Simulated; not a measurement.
TiAs:
```xyz
2
Lattice="3.1523 0.0000 0.0000 0.0000 3.1523 0.0000 0.0000 0.0000 3.1523" Properties=species:S:1:pos:R:3 pbc="T T T"
Ti     0.0000     0.0000     0.0000
As     1.5761     1.5761     1.5761
```

Relaxed with PBEsol. Special points in fractions of this cell's reciprocal vectors: Γ (0.000, 0.000, 0.000); X (0.000, 0.500, 0.000); M (0.500, 0.500, 0.000); R (0.500, 0.500, 0.500).

Question: List the band energies nearest the Fermi level at these points for the unnamed program at the PBEsol level (PAW).

Answer: In eV from the Fermi level; about four levels below and three above (degenerate sets whole), none deeper than 8.9 eV; points with the same levels are listed once.

```tsv
k	below	above
Γ	-1.32 -1.32	0.88 0.88 0.88
X	-6.82 -0.99 -0.99 -0.50	2.14 2.93 5.89 5.89
M	-4.39 -4.39 -1.30	0.87 0.87 2.38
R	-8.19 -4.93 -4.93 -4.93	3.01 3.01 3.31 3.31 3.31
```

Space group Pm-3m (CsCl type). The cell is a constructed one: a structure type filled with these elements; neither database checked (COD, Materials Project) lists it. COD files the formula under space group No. 194, so this cell is another polymorph or a model. Its standing as an ambient phase is unchecked. Symmetry was held in the PBEsol relaxation. At this level the phase is mechanically unstable. No spin polarisation was allowed. Scalar-relativistic: spin–orbit coupling is off unless named, which matters more the heavier the elements.

Potentials: the earlier of the program's two PAW sets. The files were generated under PBE; for other functionals the program regenerates the frozen cores, and for LDA and PBEsol the local potential too.
